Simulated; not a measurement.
Here is the system:

Te$_{2}$Pt:
Space group P-3m1 (No. 164); a = 4.0477 Å, b = 4.0477 Å, c = 5.4946 Å, α = 90.00°, β = 90.00°, γ = 120.00°

```tsv
atom	site	symmetry	x	y	z
Te	2d	3m.	0.3333	0.6667	0.2485
Pt	1a	-3m.	0.0000	0.0000	0.0000
```

This is the r²SCAN-relaxed structure.

All from plane-wave PAW r²SCAN, unless another level is named. Predict the electronic character.

metallic (no gap).

What about the density of states at the Fermi level?

0.37 states/eV per atom (mean over ±0.08 eV).

And the formation energy from the elements (no fitted shifts)?

-0.43 eV/atom.

The r²SCAN relaxation kept the symmetry of its start. The run is not spin-polarised. A crystal of weakly bound layers computed without a dispersion correction: the cell and the soft elastic constants depend strongly on that. The references are the lowest solids computed at this level, not always the standard phases. Spin–orbit coupling is left out wherever it is not named.

Potentials: the earlier of the program's two PAW sets.
